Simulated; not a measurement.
Input file for the program:

Input:
```yaml
crystal:
  lattice:
    - [-3.3038981162, 3.3038981162, 2.028220792]
    - [3.3038981162, -3.3038981162, 2.028220792]
    - [3.3038981162, 3.3038981162, -2.028220792]
  atoms:
    - { symbol: Sc, position: [0.0, 0.0, 0.0] }
    - { symbol: Au, position: [0.2029951979, 0.6022272806, 0.8052224785] }
    - { symbol: Au, position: [0.7970048021, 0.3977727194, 0.1947775215] }
    - { symbol: Au, position: [0.3977727194, 0.2029951979, 0.6007679173] }
    - { symbol: Au, position: [0.6022272806, 0.7970048021, 0.3992320827] }
kpoints:
  mp_grid: { grid: [12, 12, 12] }
  band_path:
    path:
      - [[0.0, 0.0, 0.0], [0.0, 0.0, 0.5], [-0.5, 0.5, 0.5], [0.0, 0.0, 0.0], [0.3442143762, 0.3442143762, -0.3442143762]]  # Γ-X-M-Γ-Z
      - [[-0.3442143762, 0.6557856238, 0.3442143762], [-0.5, 0.5, 0.5]]  # Z_0-M
      - [[0.0, 0.0, 0.5], [0.25, 0.25, 0.25], [0.0, 0.5, 0.0], [0.0, 0.0, 0.0]]  # X-P-N-Γ
    npoints: 14
hamiltonian:
  xc: r2scan
  pseudopotentials: { kind: paw }
scf:
  n_extra_bands: 10
  convergence: { dr2_threshold: 0.0000000001 }
  occupations: { method: gaussian, width: 0.1 }
checkpoint: { write: metal.run }
output:
  forces: true
  stress: true
  eigenvalues: true
  cutoff_correction: 700 eV
  dos:
    e_range: [-15.0, 12.0]
    de: 0.05
    nscf_kmesh: { grid: [18, 18, 18] }
    projected: { site_lists: { cell: [Au, Sc] } }
```

Output (shortened):

```
Pseudopotential: Sc, paw, valence charge 11
Pseudopotential: Au, paw, valence charge 19
Functional definition: r2SCAN
Crystal: 5 atoms, lattice volume = 88.558 Å³
Basis set: ecut = 500 eV, 2215 PW (Γ), exchange–correlation on 160×160×160 points (64 copies of the dense FFT grid, shifted against one another)
Bands: 54, of which v1, the nominal top of the filled ones, is band 44 counted from 1 (43 counted from 0)
Symmetry: 8 space group operations
Space group: I4/m (ITA 87), of the structure as read, at distance tolerance 4.5e-5 Å
k-points: 242 of 1728
SCF iter   1: F=—  HF=-54797.566970 eV  |F-HF|=—  |Δ(HF+E_count)|=         —  Δρ=1.67e-2  dr2=3.86e-1  dr2_τ=3.88e-2  ethr=1.77e-3  ⟨swp⟩=5.6  Hψ=41429  notcnv=0  defer=57
preconditioner: auto → Kerker (q_TF=auto, 2.720 Å⁻¹)
SCF iter   2: F=—  HF=-54797.549460 eV  |F-HF|=—  |Δ(HF+E_count)|=   1.75e-2  Δρ=5.52e-3  dr2=4.52e-2  dr2_τ=6.73e-3  ethr=4.44e-4  ⟨swp⟩=3.0  Hψ=23084  notcnv=0  defer=779
SCF iter   3: F=—  HF=-54797.549768 eV  |F-HF|=—  |Δ(HF+E_count)|=   3.08e-4  Δρ=2.26e-3  dr2=3.17e-3  dr2_τ=3.54e-4  ethr=5.20e-5  ⟨swp⟩=2.8  Hψ=18707  notcnv=0  defer=779
SCF iter   4: F=—  HF=-54797.551483 eV  |F-HF|=—  |Δ(HF+E_count)|=   1.72e-3  Δρ=5.86e-4  dr2=3.83e-4  dr2_τ=2.24e-5  ethr=3.64e-6  ⟨swp⟩=2.0  Hψ=24274  notcnv=0  defer=779
SCF iter   5: F=—  HF=-54797.551633 eV  |F-HF|=—  |Δ(HF+E_count)|=   1.49e-4  Δρ=2.71e-4  dr2=8.83e-5  dr2_τ=4.13e-6  ethr=4.41e-7  ⟨swp⟩=2.2  Hψ=17747  notcnv=0  defer=779
SCF iter   6: F=—  HF=-54797.551694 eV  |F-HF|=—  |Δ(HF+E_count)|=   6.13e-5  Δρ=6.62e-5  dr2=3.08e-6  dr2_τ=1.77e-7  ethr=1.01e-7  ⟨swp⟩=2.0  Hψ=17980  notcnv=0  defer=779
SCF iter   7: F=—  HF=-54797.551698 eV  |F-HF|=—  |Δ(HF+E_count)|=   4.19e-6  Δρ=2.07e-5  dr2=4.14e-7  dr2_τ=1.11e-8  ethr=3.54e-9  ⟨swp⟩=2.0  Hψ=18390  notcnv=0  defer=779
SCF iter   8: F=—  HF=-54797.551699 eV  |F-HF|=—  |Δ(HF+E_count)|=   5.07e-7  Δρ=5.13e-6  dr2=2.16e-8  dr2_τ=1.38e-9  ethr=4.76e-10  ⟨swp⟩=2.0  Hψ=18721  notcnv=0  defer=779
SCF iter  11: F=-54797.551699 eV  HF=-54797.551699 eV  |F-HF|=2.91e-11  |Δ(HF+E_count)|=  1.53e-10  Δρ=1.22e-7  dr2=1.94e-11  dr2_τ=9.32e-13  ethr=1.00e-12  ⟨swp⟩=9.1  Hψ=49401  notcnv=0
SCF 1 converged in 11 iterations: F = -54797.551699 eV  dr2 = 1.94e-11
NSCF: frozen V_eff on 115 k-points
NSCF: frozen V_eff on 780 k-points
WARN: pass on a band path, mesh or list of k-points …
SCF converged after 11 iterations
Free energy (F): -54797.551699 eV
Harris-Foulkes:  -54797.551699 eV  (|F-HF|=2.91e-11)
Internal energy: -54797.543458 eV  (E = F + TS)
E sigma→0 (E₀):  -54797.547578 eV
Entropy (-TS):   -0.008241 eV (-1.648 meV/atom)
Estimated correction to a cutoff of 700 eV: -0.009259 eV
Fermi energy:    18.645951 eV
--- Per-component energies (eV) ---
  E_band       = -1153.775071
  E_kinetic    = 2682.741480
  E_local      = -8122.632566  (includes V_loc(G=0)·N_el)
  E_nonlocal   = 376.809444
  E_hartree    = 3403.997682
  E_xc         = -976.319636
  E_vxc        = -1375.496857  (∫ρ·V_xc dr)
  E_paw        = -39884.897625  (= ΣΔE_a)
  E_vpaw       = -1617.549514  (= ΣTr[D̂ρ^β])
  E_aug_tail   = 0.002821  (compensation charges beyond the density's cutoff)
  E_vtau       = 94.354882  (kinetic-family band-sum trace: ∫τ·v_τ [+ j·A + Jᵃ·Aᵃ] dr)
  E_ewald      = -12276.301272
  E_core_change = -0.943787  (= ΣΔE_core)
  E_smearing   = -0.008241  (= −TS)
  E_closure    = 0.000000  (closes the sum)
  Σ components = -54797.551699   (vs F -54797.551699, Δ=0.00e0)
  [band-id]    e_kinetic+e_local+e_nonlocal+2·e_hartree+e_vxc+e_vpaw+e_augmentation_tail+e_vtau = -1153.774945   (vs E_band -1153.775071, Δ=1.25e-4)
--- Forces (eV/Å), atoms counted from 1 ---
  atom   1  Sc     0.00000000     0.00000000     0.00000000
  atom   2  Au    -0.00226466     0.00298896     0.00000000
  atom   3  Au     0.00226466    -0.00298896     0.00000000
  atom   4  Au     0.00298896     0.00226466     0.00000000
  atom   5  Au    -0.00298896    -0.00226466     0.00000000
  max |Σ_I F_I| component: 2.78e-17 eV/Å
--- Stress (GPa, compression-positive) ---
       -0.007085       0.000000       0.000000
        0.000000      -0.007085       0.000000
        0.000000       0.000000      -0.007404
  P = ⅓ Tr σ = -0.0072 GPa (-0.072 kbar)
--- Band table (eV; the first three rows and the last of 242) ---
  k-point 0: bands = ["-89.3564", "-89.3463", "-89.3457", "-89.3457", "-40.2624", "-40.2450", "-40.2364", "-40.2364", "-40.2228", "-40.2228", "-40.2082", "-40.1828", "-40.1653", "-40.1305", "-40.1094", "-40.1094", "-33.4892", "-11.1434", "-11.1434", …
  k-point 1: bands = ["-89.3562", "-89.3467", "-89.3457", "-89.3455", "-40.2627", "-40.2461", "-40.2378", "-40.2326", "-40.2271", "-40.2228", "-40.2032", "-40.1817", "-40.1654", "-40.1311", "-40.1113", "-40.1094", "-33.4892", "-11.1438", "-11.1433", …
  k-point 2: bands = ["-89.3558", "-89.3474", "-89.3456", "-89.3452", "-40.2646", "-40.2441", "-40.2415", "-40.2341", "-40.2258", "-40.2229", "-40.1943", "-40.1790", "-40.1656", "-40.1329", "-40.1170", "-40.1095", "-33.4890", "-11.1448", "-11.1430", …
  k-point 241: bands = ["-89.3502", "-89.3502", "-89.3485", "-89.3452", "-40.2737", "-40.2660", "-40.2290", "-40.2290", "-40.2089", "-40.1781", "-40.1706", "-40.1661", "-40.1661", "-40.1638", "-40.1638", "-40.1171", "-33.4876", "-11.1470", "-11.1470", …
```

Cost: around 8 core-minutes (rough) on shared cores.

The first step of the workflow began from a Materials Project structure, measured or hypothetical; the Crystallography Open Database copy checked does not list it. With Sc and Au taken as one species the cell is close to the higher symmetry Fm-3m, so it may be an ordered model of a mixed-site phase. Whether it is the stable phase at ambient conditions was not checked. The r²SCAN relaxation kept the symmetry of its start; its stability against distortions is not shown here. No spin polarisation was allowed. Scalar-relativistic: spin–orbit coupling is off unless named, which matters more the heavier the elements.

Potentials: the later of the program's two PAW sets.

The program is a plane-wave DFT code.
